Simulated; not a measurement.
Given:

HfSi:
```cif
data_HfSi
_chemical_formula_sum 'Hf1 Si1'
_space_group_name_H-M_alt 'P 1'
_space_group_IT_number 1
_cell_length_a 3.25072
_cell_length_b 3.25072
_cell_length_c 3.25072
_cell_angle_alpha 90.000
_cell_angle_beta 90.000
_cell_angle_gamma 90.000
loop_
_space_group_symop_operation_xyz
  'x, y, z'
loop_
_atom_site_label
_atom_site_type_symbol
_atom_site_fract_x
_atom_site_fract_y
_atom_site_fract_z
_atom_site_occupancy
Hf1 Hf 0.00000 0.00000 0.00000 1
Si1 Si 0.50000 0.50000 0.50000 1
```

This is the PBEsol-relaxed structure.

### Question
All from plane-wave PAW PBEsol, unless another level is named. Predict the bulk modulus (Birch–Murnaghan fit).

### Answer
134 GPa.

### Question
What about the highest zone-centre frequency?

### Answer
6.72 THz.

Space group Pm-3m (CsCl type). The cell is a constructed one: a structure type filled with these elements; neither database checked (COD, Materials Project) lists it. COD files the formula under space group No. 62, so this cell is another polymorph or a model. Its standing as an ambient phase is unchecked. The cell was relaxed with PBEsol under the symmetry of its start. At this level the phase is mechanically unstable. The run is not spin-polarised. As this level gives no gap, phonon frequencies hold no LO–TO term and depend on the k-mesh and smearing (Fermi–Dirac, 0.1 eV here). Spin–orbit coupling is left out wherever it is not named.

Potentials: the earlier of the program's two PAW sets. The files were generated under PBE; for other functionals the program regenerates the frozen cores, and for LDA and PBEsol the local potential too.
